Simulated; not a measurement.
YB$_{2}$, in the lowest among the structures calculated here: P6/mmm (No. 191), hP3; a = 3.272 Å, b = 3.272 Å, c = 3.825 Å, α = 90.00°, β = 90.00°, γ = 120.00°; Y 1a (0.000, 0.000, 0.000); B 2d (0.333, 0.667, 0.500). Computed with PBEsol (plane waves to 420 eV, PAW, scalar-relativistic). Element references, the lowest calculated here: Y (R-3m, not the ambient form), B (R-3m).

Total energies (eV/atom, σ → 0; comparable only within this code, potentials and settings):

```json
[
 {"phase": "YB2 (P6/mmm)", "E (eV/atom)": "-1367.432"},
 {"phase": "Y (R-3m)", "E (eV/atom)": "-3795.074"},
 {"phase": "B (R-3m)", "E (eV/atom)": "-152.668"},
 {"phase": "YB6 (Pm-3m)", "E (eV/atom)": "-673.413"}
]
```

What is the formation energy of this P6/mmm form of YB2 from the elements?

E_f = -1367.432 − [1 × (-3795.074) + 2 × (-152.668)] / 3 = -0.63 eV/atom (-1.9 eV per formula unit).

Is it stable against the other phases calculated?

Yes: the most favourable decomposition, YB2 → 0.33 YB6 + 0.67 Y (Y R-3m, YB6 Pm-3m), costs 0.32 eV/atom.

Over what range of chemical potentials is YB2 stable among the phases calculated here? Give the corners of its window as Δμ = μ − μ(element).


| in equilibrium with | Δμ(B) (eV) | Δμ(Y) (eV) |
|---|---|---|
| Y | -0.94 | 0.00 |
| YB6 | -0.23 | -1.42 |

At every corner Σ nΔμ equals the formation energy, about -1.9 eV per formula unit; the corners carry the error of several atoms' energies, a few 0.01 eV.

Hull of the energies calculated here, no anion corrections, zero temperature, no zero-point energy; an uncalculated phase could lie lower. The known boride YB4, between YB2 and YB6 in composition, is not included: where it is stable, it and not YB6 bounds YB2 on the boron-rich side, which narrows the window and lowers the decomposition cost. Values are rounded to 0.01 eV/atom. The compounds carry no spin polarisation.
